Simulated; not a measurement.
HfN4Si2:
```
CELL_PARAMETERS angstrom
      3.04537     0.00000     0.00000
     -1.52269     2.63737     0.00000
      0.00000     0.00000    40.00000
ATOMIC_POSITIONS crystal
  N  0.33333 0.66667 0.41364
  Si 0.66667 0.33333 0.42559
  N  0.66667 0.33333 0.46937
  Hf 0.00000 0.00000 0.50000
  N  0.33333 0.66667 0.53063
  Si 0.33333 0.66667 0.57441
  N  0.66667 0.33333 0.58636
```
Free-standing layer in the xy plane with vacuum along z and no interaction between images.

Relaxed with PBE.

Q: All from plane-wave PAW PBE, unless another level is named. Give the hole effective mass with spin–orbit coupling, in the valley at Γ.

A: 0.46 mₑ.

Q: And the band gap?

A: 1.11 eV (indirect).

Q: What about the electron effective mass, in the valley at the M point (0, 1/2, 0) in fractional coordinates?

A: 0.19 along x, 1.2 along y (mₑ).

Q: And the electron affinity (Kohn–Sham)?

A: 5.16 eV.

Space group P-3m1 (MA2Z4 (octahedral core, outer Z over the far inner Z)-type). The layer was typed in or built on a layer type; whether it exists free-standing was not checked. Symmetry was held in the PBE relaxation; whether a distortion lowers the energy is not shown. The run is not spin-polarised. Spin–orbit coupling is left out wherever it is not named.

Potentials: the later of the program's two PAW sets.
